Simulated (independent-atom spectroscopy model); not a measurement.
**X-ray reflectivity of Cu / Si**

Model calculation of the specular X-ray reflectivity by Parratt recursion with Névot-Croce roughness and Henke factors; no beam divergence or background; θ is the grazing angle of incidence, not 2θ. Photon energy 10000 eV; layers from the top.

```
layer  density (g/cm³)  thickness (nm)  roughness of its top (nm)
   Cu             7.77            1.94                        0.4
   Si             2.33       substrate                       0.48
```

```
θ (°)  log₁₀ R
  0.1    -0.04
 0.15    -0.08
  0.2    -0.63
 0.25    -1.02
  0.3    -1.26
 0.35    -1.45
  0.4    -1.60
 0.45    -1.75
  0.5    -1.88
 0.55    -2.00
  0.6    -2.12
 0.65    -2.23
  0.7    -2.34
 0.75    -2.46
  0.8    -2.57
 0.85    -2.68
  0.9    -2.79
 0.95    -2.91
    1    -3.03
 1.05    -3.15
  1.1    -3.27
 1.15    -3.40
  1.2    -3.53
 1.25    -3.67
  1.3    -3.81
 1.35    -3.96
  1.4    -4.11
 1.45    -4.27
  1.5    -4.44
 1.55    -4.61
  1.6    -4.79
 1.65    -4.97
  1.7    -5.15
 1.75    -5.32
  1.8    -5.47
 1.85    -5.58
  1.9    -5.65
 1.95    -5.69
    2    -5.70
 2.05    -5.71
  2.1    -5.72
 2.15    -5.73
  2.2    -5.75
 2.25    -5.78
  2.3    -5.82
 2.35    -5.86
  2.4    -5.91
 2.45    -5.96
  2.5    -6.03
 2.55    -6.10
```

The reflectivity stays below one half from 0.2° on. Away from its ends the grid shows no minima deeper than 0.02 in log₁₀ R, and log₁₀ R is -6.1 at 2.55°.
